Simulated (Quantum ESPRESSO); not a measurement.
# Planted mistakes on one cell of Ti4O6NF

Calculated results; nothing here was measured. They come from pw.x of Quantum ESPRESSO 7.5, a plane-wave density functional program, with PseudoDojo standard norm-conserving files (v0.5 for PBE, v0.4.1 for LDA and PBEsol). The cells are made up: elements, strain and atom displacements were drawn at random, and nothing was relaxed. There is no spin polarisation, spin-orbit coupling or dispersion term.

The cell has 12 sites of a fluorite lattice. Sites 1 to 4 hold Ti Ti Ti Ti; sites 5 to 12 hold O N F O O O O O. Cell vectors in Å: (4.823, 0.009, -0.013); (0.009, 4.810, 0.036); (-0.013, 0.036, 4.692). Settings: PBE, cutoff 1143 eV, 5 x 5 x 5 k mesh shifted by half a step, Fermi-Dirac smearing of 0.025 eV.

The intended run has a self-consistency threshold of 1e-07 eV, a smearing term of 0.000 eV, a pressure of 14.67 GPa and 22 iterations. Each further run changes one thing: all lengths scaled by 1.0123; atoms of sites 7 and 12 exchanged; cutoff 673 eV; files of PBEsol; k mesh 1 x 1 x 1; smearing 0.9 eV; threshold 0.1 eV. A coarse mesh keeps the shift, and a charged cell sits in a uniform background.

| run | change of free energy (eV) | smearing term -TS (eV) | change of P (GPa) | largest change of a force component (eV/Å) | iterations |
| --- | --- | --- | --- | --- | --- |
| A | -1.662 | 0.000 | -1.57 | 1.369 | 28 |
| B | -0.243 | 0.000 | -10.01 | 0.246 | 26 |
| C | -4.524 | -11.483 | 11.06 | 1.736 | 21 |
| D | -0.111 | 0.000 | -0.08 | 3.386 | 21 |
| E | 0.015 | 0.000 | 3.04 | 0.080 | 11 |
| F | 7.557 | 0.000 | -56.35 | 0.326 | 20 |
| G | 16.760 | 0.000 | -8.69 | 0.079 | 22 |

A rerun of the intended cell at 1437 eV and k mesh 7 x 7 x 7 moved values by no more than 0.002 eV in the cell's energy, 0.07 GPa in stress and 0.006 eV/Å in force.

Question: which change belongs to which run?

## Worked reading

Run E has the fewest iterations, as a run stopped early does. Run C has the largest smearing term, as wide smearing gives. Run F has a higher energy and the largest fall in pressure, as too small a basis gives. Run B changes the volume by a factor of 1.0374; minus its pressure change over the logarithm of that factor, 273 GPa, is a rough bulk modulus with clamped atoms. Energies from files of another functional, or of a charged cell, have another zero and say nothing on stability; the pressure of a charged cell rests on the program's zero of potential too.

## Key

```
run                             change
  A                   k mesh 1 x 1 x 1
  B       all lengths scaled by 1.0123
  C                    smearing 0.9 eV
  D  atoms of sites 7 and 12 exchanged
  E                   threshold 0.1 eV
  F                      cutoff 673 eV
  G                    files of PBEsol
```